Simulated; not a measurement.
With HSE06 (plane waves, PAW), VO2 in the rutile structure (P4_2/mnm) relaxes to a = 4.526 Å, c = 2.849 Å. V has 6 nearest neighbours from 1.90 Å (octahedral).

The Kohn–Sham gap is 0.14 eV (indirect). The valence maximum lies at Z and the conduction minimum at Γ. The magnetic state found is ferromagnetic. The net moment is 0.33 μB per atom.

This is a known high-temperature phase of the composition, computed here at zero pressure and temperature. The cell was relaxed with HSE06 under the symmetry of its start; its stability against distortions is not shown here. The final state is ferromagnetic, chosen from 5 collinear starts compared on coarse meshes with r²SCAN (ties went to the first, and starts can fall back to one state), not a proven ground state. Other orbital occupations within this spin state were not tried. The hybrid was solved on a coarse mesh, the path and, where they were found, the r²SCAN edge points; its band edges are the extreme levels among these. Point labels and valley counts follow the cell and symmetry of the run, lower than the named group.

Potentials: the earlier of the program's two PAW sets. The files were generated under PBE; for other functionals the program regenerates the frozen cores, and for LDA and PBEsol the local potential too.
